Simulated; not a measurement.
Input:

Input:
```yaml
crystal:
  lattice:
    - [-2.0837761556, 2.0837761556, 4.8206981902]
    - [2.0837761556, -2.0837761556, 4.8206981902]
    - [2.0837761556, 2.0837761556, -4.8206981902]
  atoms:
    - { symbol: La, position: [0.0047262125, 0.0047262125, 0.0] }
    - { symbol: Co, position: [0.6621056491, 0.6621056491, 0.0] }
    - { symbol: Si, position: [0.4253748009, 0.4253748009, 0.0] }
    - { symbol: Si, position: [0.2614016688, 0.7614016688, 0.5] }
    - { symbol: Si, position: [0.7614016688, 0.2614016688, 0.5] }
kpoints:
  mp_grid: { grid: [14, 14, 14] }
hamiltonian:
  xc: r2scan
  pseudopotentials: { kind: paw }
scf:
  occupations: { method: gaussian, width: 0.05 }
relax:
  f_tol: 0.01
  max_steps: 60
  cell: { stress_tol: 0.015 }
output: { eigenvalues: true }
```

Output (shortened):

```
Pseudopotential: La, paw, valence charge 11
Pseudopotential: Co, paw, valence charge 17
Pseudopotential: Si, paw, valence charge 4
Functional definition: r2SCAN
Crystal: 5 atoms, lattice volume = 83.728 Å³
Basis set: ecut = 500 eV, 2121 PW (Γ), exchange–correlation on 180×180×180 points (64 copies of the dense FFT grid, shifted against one another)
Bands: 25, of which v1, the nominal top of the filled ones, is band 20 counted from 1 (19 counted from 0)
Symmetry: 8 space group operations
Space group: I4mm (ITA 107), of the structure as read, at distance tolerance 4.4e-5 Å
k-points: 244 of 2744 (time reversal used)
SCF iter   1: F=—  HF=-13316.447274 eV  |F-HF|=—  |Δ(HF+E_count)|=         —  Δρ=3.26e-2  dr2=8.92e-1  dr2_τ=6.80e-2  ethr=1.77e-3  ⟨swp⟩=6.2  Hψ=30049  notcnv=0
preconditioner: auto → Kerker (q_TF=auto, 2.412 Å⁻¹)
SCF iter   2: F=—  HF=-13316.782721 eV  |F-HF|=—  |Δ(HF+E_count)|=   3.35e-1  Δρ=7.87e-2  dr2=3.86e0  dr2_τ=3.01e-2  ethr=1.77e-3  ⟨swp⟩=3.5  Hψ=13243  notcnv=0  defer=183  recentre
SCF iter   3: F=—  HF=-13316.545399 eV  |F-HF|=—  |Δ(HF+E_count)|=   2.37e-1  Δρ=1.04e-2  dr2=1.28e-1  dr2_τ=4.45e-4  ethr=1.77e-3  ⟨swp⟩=3.0  Hψ=9680  notcnv=0  defer=183
SCF iter   4: F=—  HF=-13316.533664 eV  |F-HF|=—  |Δ(HF+E_count)|=   1.17e-2  Δρ=4.37e-3  dr2=1.08e-2  dr2_τ=2.87e-4  ethr=3.21e-4  ⟨swp⟩=3.5  Hψ=11023  notcnv=0  defer=183
SCF iter   5: F=—  HF=-13316.534432 eV  |F-HF|=—  |Δ(HF+E_count)|=   7.68e-4  Δρ=2.58e-3  dr2=4.11e-3  dr2_τ=1.87e-4  ethr=2.71e-5  ⟨swp⟩=2.1  Hψ=7568  notcnv=0  defer=183
SCF iter   6: F=—  HF=-13316.534450 eV  |F-HF|=—  |Δ(HF+E_count)|=   1.75e-5  Δρ=3.71e-4  dr2=1.99e-4  dr2_τ=1.50e-5  ethr=1.03e-5  ⟨swp⟩=2.5  Hψ=10485  notcnv=0  defer=183
SCF iter   7: F=—  HF=-13316.534502 eV  |F-HF|=—  |Δ(HF+E_count)|=   5.23e-5  Δρ=5.29e-4  dr2=2.35e-4  dr2_τ=2.77e-6  ethr=4.98e-7  ⟨swp⟩=2.2  Hψ=8350  notcnv=0  defer=183
SCF iter   8: F=—  HF=-13316.534503 eV  |F-HF|=—  |Δ(HF+E_count)|=   3.88e-7  Δρ=1.34e-4  dr2=1.13e-5  dr2_τ=1.96e-7  ethr=4.98e-7  ⟨swp⟩=2.1  Hψ=7199  notcnv=0  defer=183
SCF iter  10: F=-13316.534540 eV  HF=-13316.534540 eV  |F-HF|=1.64e-8  |Δ(HF+E_count)|=   7.36e-8  Δρ=5.90e-6  dr2=5.24e-8  dr2_τ=1.62e-9  ethr=2.50e-10  ⟨swp⟩=9.2  Hψ=33930  notcnv=0
SCF 1 converged in 10 iterations: F = -13316.534540 eV  dr2 = 5.24e-8
relax step   1: F+E_penalty+E_count = -13316.53454011 eV  Δ(F+E_penalty+E_count) = +0.000e0 eV  max|allowed force component| = 9.753e-3 eV/Å  Δτ_max = 0.0000 Å  P = -0.030 GPa  Ω = 83.728 Å³  (10 SCF iters, dr2 threshold 1.00e-7 eV, accepted)
Crystal: 5 atoms, lattice volume = 83.706 Å³
iter 1 solved again at ethr=3.05e-7 eV; its pass at ethr=3.10e-3 eV (dr2=1.22e-4 eV) is discarded
SCF iter   1: F=—  HF=-13316.534390 eV  |F-HF|=—  |Δ(HF+E_count)|=         —  Δρ=2.71e-4  dr2=1.20e-4  dr2_τ=1.62e-4  ethr=3.05e-7  ⟨swp⟩=1.9  Hψ=34114  notcnv=0
preconditioner: auto → Kerker (q_TF=auto, 2.412 Å⁻¹)
SCF iter   2: F=—  HF=-13316.534511 eV  |F-HF|=—  |Δ(HF+E_count)|=   1.21e-4  Δρ=5.34e-4  dr2=1.82e-4  dr2_τ=1.92e-6  ethr=3.00e-7  ⟨swp⟩=2.0  Hψ=9570  notcnv=0
SCF iter   3: F=—  HF=-13316.534501 eV  |F-HF|=—  |Δ(HF+E_count)|=   9.82e-6  Δρ=2.31e-4  dr2=6.24e-5  dr2_τ=2.60e-7  ethr=3.00e-7  ⟨swp⟩=2.0  Hψ=7645  notcnv=0
SCF iter   4: F=—  HF=-13316.534495 eV  |F-HF|=—  |Δ(HF+E_count)|=   6.65e-6  Δρ=7.00e-5  dr2=9.54e-6  dr2_τ=2.84e-7  ethr=1.56e-7  ⟨swp⟩=1.0  Hψ=6100  notcnv=0
SCF iter   5: F=—  HF=-13316.534487 eV  |F-HF|=—  |Δ(HF+E_count)|=   7.66e-6  Δρ=2.22e-5  dr2=5.83e-7  dr2_τ=5.20e-9  ethr=2.38e-8  ⟨swp⟩=2.2  Hψ=8776  notcnv=0
SCF iter   6: F=—  HF=-13316.534540 eV  |F-HF|=—  |Δ(HF+E_count)|=   5.32e-5  Δρ=2.36e-5  dr2=4.04e-7  dr2_τ=4.38e-9  ethr=1.46e-9  ⟨swp⟩=2.0  Hψ=9547  notcnv=0
SCF iter   7: F=—  HF=-13316.534540 eV  |F-HF|=—  |Δ(HF+E_count)|=   2.28e-9  Δρ=1.13e-5  dr2=9.11e-8  dr2_τ=2.58e-9  ethr=1.01e-9  ⟨swp⟩=1.0  Hψ=6100  notcnv=0
SCF iter   8: F=-13316.534540 eV  HF=-13316.534540 eV  |F-HF|=1.20e-10  |Δ(HF+E_count)|=   3.49e-9  Δρ=5.70e-7  dr2=5.20e-10  dr2_τ=2.94e-11  ethr=1.25e-11  ⟨swp⟩=3.7  Hψ=25071  notcnv=0
SCF 2 converged in 8 iterations: F = -13316.534540 eV  dr2 = 5.20e-10
relax step   2: F+E_penalty+E_count = -13316.53454039 eV  Δ(F+E_penalty+E_count) = -2.812e-7 eV  max|allowed force component| = 1.616e-2 eV/Å  Δτ_max = 0.0024 Å  P = -0.011 GPa  Ω = 83.706 Å³  energy of the carried Pulay correction = +5.970e-6 eV  (8 SCF …
Crystal: 5 atoms, lattice volume = 83.708 Å³
iter 1 solved again at ethr=1.12e-7 eV; its pass at ethr=3.10e-3 eV (dr2=4.50e-5 eV) is discarded
SCF iter   1: F=—  HF=-13316.534486 eV  |F-HF|=—  |Δ(HF+E_count)|=         —  Δρ=1.70e-4  dr2=4.39e-5  dr2_τ=4.76e-5  ethr=1.12e-7  ⟨swp⟩=1.8  Hψ=34039  notcnv=0
preconditioner: auto → Kerker (q_TF=auto, 2.412 Å⁻¹)
SCF iter   2: F=—  HF=-13316.534527 eV  |F-HF|=—  |Δ(HF+E_count)|=   4.05e-5  Δρ=3.57e-4  dr2=8.05e-5  dr2_τ=7.40e-7  ethr=1.10e-7  ⟨swp⟩=2.0  Hψ=9575  notcnv=0
SCF iter   3: F=—  HF=-13316.534523 eV  |F-HF|=—  |Δ(HF+E_count)|=   3.50e-6  Δρ=1.17e-4  dr2=1.85e-5  dr2_τ=8.88e-8  ethr=1.10e-7  ⟨swp⟩=2.0  Hψ=7662  notcnv=0
SCF iter   4: F=—  HF=-13316.534515 eV  |F-HF|=—  |Δ(HF+E_count)|=   8.30e-6  Δρ=2.66e-5  dr2=2.06e-6  dr2_τ=6.41e-8  ethr=4.62e-8  ⟨swp⟩=1.0  Hψ=6100  notcnv=0
SCF iter   5: F=—  HF=-13316.534556 eV  |F-HF|=—  |Δ(HF+E_count)|=   4.06e-5  Δρ=1.63e-5  dr2=2.40e-7  dr2_τ=2.13e-9  ethr=5.15e-9  ⟨swp⟩=2.1  Hψ=8906  notcnv=0
SCF iter   6: F=—  HF=-13316.534556 eV  |F-HF|=—  |Δ(HF+E_count)|=   4.34e-8  Δρ=1.40e-5  dr2=1.45e-7  dr2_τ=1.66e-9  ethr=6.00e-10  ⟨swp⟩=2.4  Hψ=8717  notcnv=0
SCF iter   7: F=—  HF=-13316.534556 eV  |F-HF|=—  |Δ(HF+E_count)|=  9.68e-10  Δρ=7.72e-6  dr2=4.30e-8  dr2_τ=1.30e-9  ethr=3.62e-10  ⟨swp⟩=1.0  Hψ=6100  notcnv=0
SCF iter   8: F=—  HF=-13316.534556 eV  |F-HF|=—  |Δ(HF+E_count)|=   1.74e-9  Δρ=8.00e-7  dr2=7.35e-10  dr2_τ=4.32e-11  ethr=1.08e-10  ⟨swp⟩=1.3  Hψ=6429  notcnv=0
SCF iter  11: F=-13316.534556 eV  HF=-13316.534556 eV  |F-HF|=1.82e-12  |Δ(HF+E_count)|=    0.00e0  Δρ=4.96e-8  dr2=1.54e-12  dr2_τ=1.26e-14  ethr=1.00e-12  ⟨swp⟩=5.2  Hψ=25826  notcnv=0
SCF 3 converged in 11 iterations: F = -13316.534556 eV  dr2 = 1.54e-12
relax step   3: F+E_penalty+E_count = -13316.53455582 eV  Δ(F+E_penalty+E_count) = -1.571e-5 eV  max|allowed force component| = 1.562e-3 eV/Å  Δτ_max = 0.0010 Å  P = -0.006 GPa  Ω = 83.708 Å³  energy of the carried Pulay correction = +5.562e-6 eV  (11 SCF iters, accepted)
Crystal: 5 atoms, lattice volume = 83.708 Å³
iter 1 solved again at ethr=3.07e-6 eV; its pass at ethr=3.10e-3 eV (dr2=1.23e-3 eV) is discarded
SCF iter   1: F=—  HF=-13316.534505 eV  |F-HF|=—  |Δ(HF+E_count)|=         —  Δρ=2.81e-6  dr2=3.28e-9  dr2_τ=1.29e-9  ethr=3.07e-6  ⟨swp⟩=2.7  Hψ=43152  notcnv=0
preconditioner: auto → Kerker (q_TF=auto, 2.412 Å⁻¹)
SCF iter   2: F=—  HF=-13316.534550 eV  |F-HF|=—  |Δ(HF+E_count)|=   4.53e-5  Δρ=3.53e-6  dr2=6.70e-9  dr2_τ=1.04e-9  ethr=8.19e-12  ⟨swp⟩=4.0  Hψ=19226  notcnv=0
SCF iter   3: F=—  HF=-13316.534550 eV  |F-HF|=—  |Δ(HF+E_count)|=  2.56e-10  Δρ=2.22e-6  dr2=3.65e-9  dr2_τ=2.02e-10  ethr=8.19e-12  ⟨swp⟩=2.0  Hψ=7940  notcnv=0
SCF iter   4: F=—  HF=-13316.534550 eV  |F-HF|=—  |Δ(HF+E_count)|=  1.16e-10  Δρ=1.07e-6  dr2=8.38e-10  dr2_τ=1.98e-11  ethr=8.19e-12  ⟨swp⟩=1.0  Hψ=6100  notcnv=0
SCF iter   5: F=—  HF=-13316.534550 eV  |F-HF|=—  |Δ(HF+E_count)|=  1.46e-11  Δρ=3.50e-7  dr2=5.19e-11  dr2_τ=5.77e-12  ethr=2.10e-12  ⟨swp⟩=1.9  Hψ=6786  notcnv=0
SCF iter   6: F=—  HF=-13316.534550 eV  |F-HF|=—  |Δ(HF+E_count)|=  1.82e-12  Δρ=2.11e-7  dr2=1.95e-11  dr2_τ=4.41e-12  ethr=1.00e-12  ⟨swp⟩=1.0  Hψ=6100  notcnv=0
SCF iter   7: F=-13316.534550 eV  HF=-13316.534550 eV  |F-HF|=0.00e0  |Δ(HF+E_count)|=  3.64e-12  Δρ=5.78e-8  dr2=1.93e-12  dr2_τ=3.38e-13  ethr=1.00e-12  ⟨swp⟩=4.2  Hψ=28147  notcnv=0
SCF 4 converged in 7 iterations: F = -13316.534550 eV  dr2 = 1.93e-12
relax step   4: F+E_penalty+E_count = -13316.53455044 eV  Δ(F+E_penalty+E_count) = +5.379e-6 eV  max|allowed force component| = 1.563e-3 eV/Å  Δτ_max = 0.0000 Å  P = -0.006 GPa  Ω = 83.708 Å³  stress off target by 7.72e-3 GPa  SCF on the basis re-selected at …
basis re-selected at this cell: Δ(F+E_penalty+E_count) = +5.379e-6 eV, ΔP =  0.000 GPa vs the last step
the relaxation is at rest under the 8 symmetry operations that the run kept from its start: a minimum is not shown …
SCF converged after 7 iterations
Free energy (F): -13316.534550 eV
Harris-Foulkes:  -13316.534550 eV  (|F-HF|=0.00e0)
Internal energy: -13316.532467 eV  (E = F + TS)
E sigma→0 (E₀):  -13316.533509 eV
Entropy (-TS):   -0.002084 eV (-0.417 meV/atom)
Fermi energy:    12.681602 eV
--- Per-component energies (eV) ---
  E_band       = -312.996477
  E_kinetic    = 778.418457
  E_local      = -4699.676632  (includes V_loc(G=0)·N_el)
  E_nonlocal   = 622.960762
  E_hartree    = 2041.471414
  E_xc         = -449.416087
  E_vxc        = -547.800627  (∫ρ·V_xc dr)
  E_paw        = -8520.218669  (= ΣΔE_a)
  E_vpaw       = -579.355694  (= ΣTr[D̂ρ^β])
  E_aug_tail   = 0.000049  (compensation charges beyond the density's cutoff)
  E_vtau       = 29.514347  (kinetic-family band-sum trace: ∫τ·v_τ [+ j·A + Jᵃ·Aᵃ] dr)
  E_ewald      = -3089.615769
  E_core_change = -0.455993  (= ΣΔE_core)
  E_smearing   = -0.002084  (= −TS)
  E_closure    =  0.000000  (closes the sum)
  Σ components = -13316.534550   (vs F -13316.534550, Δ=0.00e0)
  [band-id]    e_kinetic+e_local+e_nonlocal+2·e_hartree+e_vxc+e_vpaw+e_augmentation_tail+e_vtau = -312.996509   (vs E_band -312.996477, Δ=-3.18e-5)
--- Forces (eV/Å), atoms counted from 1 ---
  atom   1  La     0.00000000     0.00000000    -0.00038054
  atom   2  Co     0.00000000     0.00000000     0.00156335
  atom   3  Si     0.00000000     0.00000000    -0.00026616
  atom   4  Si     0.00000000     0.00000000    -0.00045839
  atom   5  Si     0.00000000     0.00000000    -0.00045839
  max |Σ_I F_I| component: 1.42e-7 eV/Å
--- Stress (GPa, compression-positive) ---
       -0.007717       0.000000       0.000000
        0.000000      -0.007717       0.000000
        0.000000       0.000000      -0.002297
  P = ⅓ Tr σ = -0.0059 GPa (-0.059 kbar)
--- Band table (eV; the first three rows and the last of 244) ---
  k-point 0: bands = ["-85.5151", "-47.3884", "-47.3884", "-47.3108", "-20.5724", "-4.1999", "-3.8912", "-3.8912", "0.3250", "6.0495", "7.2341", "7.9921", "7.9921", "8.5513", "9.6901", "10.7707", "10.9539", "11.5525", "11.5525", "12.7224", "12.7224", …
  k-point 1: bands = ["-85.5151", "-47.3884", "-47.3884", "-47.3108", "-20.5697", "-4.1948", "-3.9289", "-3.9109", "0.4444", "6.0511", "6.6603", "7.7355", "8.4856", "8.8743", "9.8830", "10.7196", "10.9121", "11.5597", "11.6268", "12.1148", "12.6127", …
  k-point 2: bands = ["-85.5151", "-47.3885", "-47.3885", "-47.3107", "-20.5622", "-4.1829", "-4.0196", "-3.9654", "0.7786", "5.8922", "5.9781", "7.5525", "8.9546", "9.2013", "10.4245", "10.5016", "10.7708", "11.2702", "11.5545", "11.7609", "12.6015", …
  k-point 243: bands = ["-85.5151", "-47.3884", "-47.3884", "-47.3108", "-20.5688", "-4.4839", "-3.9064", "-3.9064", "1.5080", "4.2282", "6.7256", "8.5110", "8.5110", "9.3601", "10.8423", "10.9107", "10.9107", "10.9694", "12.5273", "13.4102", "13.4102", …
--- Relaxed structure (3 steps of the walk, 2 accepted, 1 SCFs on fresh bases) ---
  F+E_penalty+E_count = -13316.53455044 eV   max|allowed force component| = 1.563e-3 eV/Å   (the final SCF, on the basis selected at the relaxed cell)
  cell:  # Å, volume = 83.7078 Å³
    - [-2.083432991785551, 2.083432991785551, 4.821106097630735]
    - [2.083432991785551, -2.083432991785551, 4.821106097630735]
    - [2.083432991785551, 2.083432991785551, -4.821106097630735]
  atoms:
    - { symbol: La, position: [0.0048257946968201714, 0.0048257946968201714, 0.0] }
    - { symbol: Co, position: [0.6620689420403305, 0.6620689420403305, 0.0] }
    - { symbol: Si, position: [0.4253629881927708, 0.4253629881927708, 0.0] }
    - { symbol: Si, position: [0.2613761375850392, 0.7613761375850392, 0.5] }
    - { symbol: Si, position: [0.7613761375850392, 0.2613761375850392, 0.5] }
```

Cost: very roughly 12 core-minutes on shared cores.

The workflow started from a Materials Project entry (that database holds measured and hypothetical structures alike); the Crystallography Open Database copy checked does not list it. Its standing as an ambient phase is unchecked. Symmetry was held in the r²SCAN relaxation; whether a distortion lowers the energy is not shown. No spin polarisation was allowed. Scalar-relativistic: spin–orbit coupling is off unless named, which matters more the heavier the elements.

Potentials: the later of the program's two PAW sets.

The program is a plane-wave DFT code.
